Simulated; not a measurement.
SiC (rock salt, Fm-3m) at seven volumes, DFT-PBE with PAW potentials, scaled uniformly. One row is withheld.

```
V (Å³/atom)  P (GPa)
-----------  -------
7.587          28.67
7.837          17.87
8.087           8.08
8.337           0.00
8.587          -6.54
8.837         -11.99
9.087              ?
```

Problem. Fit the shown pressures and predict the withheld one.

Solution. P = (3/2)B₀(x^(7/2) − x^(5/2))[1 + (3/4)(B′ − 4)(x − 1)] with x = (V₀/V)^(2/3). Least squares on the six rows gives V₀ = 8.343 Å³/atom, B₀ = 241 GPa, B′ = 4.79. At V = 9.087, x = 0.9446 and P = -16.79 GPa. The run itself gave -17.34 GPa.

This is a known high-pressure phase of the composition, computed here at zero pressure and temperature. The cell was relaxed with PBE under the symmetry of its start; its stability against distortions is not shown here. Its formation energy is positive at this level, so the cell may be metastable or incomplete.

Potentials: the later of the program's two PAW sets.
